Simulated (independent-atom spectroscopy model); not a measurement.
Model calculation of the refractive index n = 1 − δ + i β from Henke atomic scattering factors, independent atoms; the tables cover 30 eV to 30 keV.

The intended calculation: KI, density 3.489 g/cm³, photon energy 2984.3 eV.

**Question.** This was typed. What does the program do?

```yaml
formula: KI
density: 0.3489   # g/cm3
photon_energy: 2984.3   # eV
```

**Answer.** It runs and returns δ = 6.354e-06, β = 7.308e-07. The density was typed ten times too small, and δ and β scale with it. The sound input gives δ = 6.354e-05 and β = 7.308e-06.
